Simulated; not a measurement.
KMnF3:
```xyz
10
Lattice="0.0000 4.1760 4.1760 4.1760 0.0000 4.1760 4.1760 4.1760 0.0000" Properties=species:S:1:pos:R:3 pbc="T T T"
K      2.0880     2.0880     2.0880
Mn     0.0000     0.0000     0.0000
F      2.0880     4.1760     4.1760
F      4.1760     6.2639     4.1760
F      4.1760     4.1760     6.2639
K      6.2639     6.2639     6.2639
Mn     4.1760     4.1760     4.1760
F      6.2639     4.1760     4.1760
F      4.1760     2.0880     4.1760
F      4.1760     4.1760     2.0880
```
The run started spin-polarised and ended antiferromagnetic (G-type: the two Mn atoms of the cell have opposite moments, so both spin channels have the same levels).

Relaxed with r²SCAN. Special points in fractions of this cell's reciprocal vectors: Γ (0.000, 0.000, 0.000); X (0.500, 0.000, 0.500); U (0.625, 0.250, 0.625); K (0.375, 0.375, 0.750); L (0.500, 0.500, 0.500); W (0.500, 0.250, 0.750).

### Question
List the band energies nearest the valence-band maximum at these points for plane-wave PAW r²SCAN.

### Answer
In eV from the valence-band maximum; about four levels below and three above (degenerate sets whole), none deeper than 8.9 eV; points with the same levels are listed once.

```csv
k,below,above
Γ ↑,-1.34 -1.34 -1.34 -0.12 -0.12,3.31 4.31 4.31 4.31
X ↑,-1.18 -1.18 -0.28 -0.12,4.35 4.37 4.37
U ↑,-1.21 -1.20 -0.21 -0.06,4.34 4.36 4.36
L ↑,-1.24 -1.24 0.00 0.00,4.31 4.32 4.32
W ↑,-1.25 -1.25 -1.18 -0.24 -0.04,4.35 4.35 4.37
```

Space group Pm-3m (cubic perovskite). The first step of the workflow began from a Materials Project structure, measured or hypothetical; the Crystallography Open Database files this formula in space group No. 221, but the cells were not matched. Whether it is the stable phase at ambient conditions was not checked. The r²SCAN relaxation kept the symmetry of its start, as lowered by the spin order; whether a distortion lowers the energy is not shown. Magnetic state: antiferromagnetic, chosen from 4 collinear starts compared on coarse meshes (ties went to the first, and starts can fall back to one state), not a proven ground state. Other orbital occupations within this spin state were not tried. No Hubbard U is applied. Point labels and valley counts follow the cell and symmetry of the run, lower than the named group.

Potentials: the later of the program's two PAW sets.
